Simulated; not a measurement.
InAgSe2 (chalcopyrite, space group No. 122), DFT-PBEsol with PAW potentials, all energies at zero smearing, with the estimated change up to a 700 eV cutoff added, with one set of potentials and settings (totals compare only within such a set). Cell of 8 atoms (2 Ag, 4 Se, 2 In): -47795.115 eV.

```json
[
 {"element": "Ag", "reference phase": "P6_3/mmc, 4 atoms in the cell", "E (eV/atom)": "-7522.2452"},
 {"element": "Se", "reference phase": "P3_121, 3 atoms in the cell", "E (eV/atom)": "-5424.2079"},
 {"element": "In", "reference phase": "I4/mmm, 1 atoms in the cell", "E (eV/atom)": "-5525.4106"}
]
```

Formation energy per atom, worked out: (-47795.115 − 2×(-7522.2452) − 4×(-5424.2079) − 2×(-5525.4106))/8 = -0.371 eV/atom (-36 kJ per mol of atoms), at 0 K, without zero-point energy or fitted corrections.

Space group I-42d (chalcopyrite). Symmetry was held in the PBEsol relaxation. No spin polarisation was allowed. The references are the lowest solids computed at this level, not always the standard phases.

Potentials: the later of the program's two PAW sets.
